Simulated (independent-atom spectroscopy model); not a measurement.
# Electron backscattering and penetration of Sc₆Ga₁₆Ir₇

Material: Sc₆Ga₁₆Ir₇, density 9.604 g/cm³ (from a DFT-relaxed cell). Monte Carlo simulation with 6000 electron tracks, free-atom Dirac elastic cross sections and the Joy-Luo stopping power; no straggling, secondaries or channelling.

Beam tilt 0° from the normal.

```csv
beam (keV),backscatter coefficient,mean exit energy / beam energy,depth holding 99 % of tracks (nm),median deposition depth (nm),radius holding 90 % of exits (nm)
2,0.37,0.71,34,9.5,15
10,0.38,0.74,340,100,170
20,0.40,0.74,1000,300,540
```

Run: 1.0 s of CPU time on 1 thread of Intel(R) Xeon(R) Processor @ 2.60GHz (shared host), peak memory 0.87 GiB.
